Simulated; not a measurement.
**Be3B4: balancing the decomposition**

Method: DFT PBE, scalar-relativistic, plane waves, PAW. All cells share a 420 eV cutoff and Γ-centred k meshes spaced at most about 0.3 Å⁻¹ (about 0.25 or finer for metals, 2π included). No spin polarisation.

Energies over the elements count from the elements' standard structures at the same level, with no fitted energy shifts.

Temperature and zero-point effects are left out.

A trial sheet of Be3B4 (reached from: ordered sheet of the BeB type, changed on relaxing; relaxed: layer group cm2m (No. 35), a = 4.892 Å, b = 4.892 Å, γ = 103.5°, thickness 0.00 Å between the outermost nuclei) has a formation energy of 0.458 eV/atom. It holds B–B chains (shortest 1.63 Å). At its composition the lowest mixture among the elements and 2 reference phases computed alike (others may be missing) consists of these:

| phase | source | ΔE_f (eV/atom) |
| --- | --- | --- |
| B (solid) | element | 0.000 |
| Be4B (P4/nmm) | Materials Project | -0.016 |

**Question.** Write the balanced decomposition and find its energy per atom, per formula unit and per mole of formula units.

**Answer.** Balancing Be and B gives 4 Be3B4 → 13 B + 3 Be4B. The left side holds 28 atoms, and the products take 13/28 (B) and 15/28 (Be4B) of them. The mixture therefore lies at 13/28 × (0.000) + 15/28 × (-0.016) = -0.009 eV/atom. The reaction energy is -0.009 − (0.458) = -0.467 eV/atom. Times 7 atoms that is -3.269 eV per Be3B4, and times 96.485 it is -315 kJ per mole of Be3B4. Decomposition is downhill, so the trial structure is unstable against this mixture. The rivals are bulk phases, so the margin includes the cost of making a free sheet.
